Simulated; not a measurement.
Polymorphs and borrowed structures of PbS2

PbS2 was placed in 11 structures, taken from a database of computed structures, borrowed from other compounds or built from prototypes, and relaxed with PBEsol and then r2SCAN+rVV10, symmetry kept. Energies are static, from a final single point; gaps are the least over its mesh and special points. Computed values for non-magnetic cells; some structures come from databases, others from prototypes and may be hypothetical.

```csv
start,ends in,volume (Å³/atom),"energy, r2SCAN+rVV10 (meV/atom)","gap, r2SCAN+rVV10 (eV)",shaken (PBEsol)
anatase,I4_1/amd,26.98,481,0.60,falls 491 meV
CaF2 type (No. 225),Fm-3m,24.93,667,metal,falls 521 meV
MgF2 type (No. 58),Pnnm,27.54,82,0.68,falls 34 meV
CdCl2 type,R-3m,24.84,340,0.21,returns (6 atoms)
fluorite,Fm-3m,24.93,667,metal,falls 515 meV
3R-MoS2 type,R3m,22.91,499,metal,falls 330 meV
MgH2 type (No. 136),P4_2/mnm,26.21,474,metal,falls 445 meV
rutile,P4_2/mnm,26.19,474,metal,falls 441 meV
database cell I4/mcm (6 atoms),I4/mcm,23.41,0,0.38,returns (12 atoms)
MoS2 type (No. 160),R3m,22.91,499,metal,falls 328 meV
2H-MoS2 type,P6_3/mmc,23.06,502,metal,falls 300 meV
```
Energies count from the lowest cell; the last column tells what a randomly displaced small cell does when relaxed without symmetry, which tests only the distortions that fit it.

Of the symmetric cells the lowest is the one started from database cell I4/mcm (6 atoms), which ends in I4/mcm (No. 140), 82 meV an atom below the next (MgF2 type (No. 58)). With PBEsol some shaken cells land within 15 meV an atom of the lowest symmetric one. Other structures, not tried here, could lie lower.

The start from MgH2 type (No. 136) relaxes into the same structure as rutile. The start from MoS2 type (No. 160) relaxes into the same structure as 3R-MoS2 type. The start from fluorite relaxes into the same structure as CaF2 type (No. 225). The falls are PBEsol's, in meV an atom on the shaken cell's own mesh; a cell that falls isn't a minimum, and its place in the table may change once it distorts.

The cells in order of energy (the first three):
- database cell I4/mcm (6 atoms): I4/mcm, 23.41 Å³ an atom. Pb has 8 S at 3.08 Å; S has 1 S at 2.08 Å and 4 Pb at 3.08 Å.
- MgF2 type (No. 58): Pnnm, 27.54 Å³ an atom. Around Pb lie 6 S at 2.95–2.97 Å; around S lie 1 S at 2.08 Å and 3 Pb at 2.95–2.97 Å.
- CdCl2 type: R-3m, 24.84 Å³ an atom. Pb is surrounded by 6 S at 2.68 Å; S is surrounded by 3 Pb at 2.68 Å.

The lowest symmetric cell:
```yaml
crystal:
  lattice:
    - [-3.06123, 3.06123, 3.74701]
    - [3.06123, -3.06123, 3.74701]
    - [3.06123, 3.06123, -3.74701]
  atoms:
    - { symbol: Pb, position: [0.75000, 0.75000, 0.00000] }
    - { symbol: Pb, position: [0.25000, 0.25000, 0.00000] }
    - { symbol: S, position: [0.11997, 0.61997, 0.73994] }
    - { symbol: S, position: [0.88003, 0.38003, 0.26006] }
    - { symbol: S, position: [0.61997, 0.88003, 0.50000] }
    - { symbol: S, position: [0.38003, 0.11997, 0.50000] }
```

Spin-orbit coupling is left out; in compounds of Pb, Bi, Tl or Hg it can lower a gap by up to about 1 eV, split its edges or invert the bands.

Wall times: r2SCAN+rVV10 single point (11 runs, 3 to 6 atoms), 5.1 to 28 s each on 2 threads; r2SCAN+rVV10 relaxation (11 runs, 3 to 6 atoms), 14 to 86 s each on 2 threads; PBEsol relaxation (22 runs, 3 to 12 atoms), 2.5 s to 6.7 min each on 2 threads, plus one NVIDIA H100 GPU for 5 of the runs. They ran on 2 threads of various AMD EPYC, Arm Neoverse and Intel Xeon processors, plus one NVIDIA H100 GPU for 5 of the runs. Launch command of the longest: `dft run input.yaml --threads 2 --pin off --max-ram 2211MiB --backend cpu --events-out ev --progress --plain --runs-dir out`. Each time covers all that its run computed. The hosts were shared, and the program was a development build.
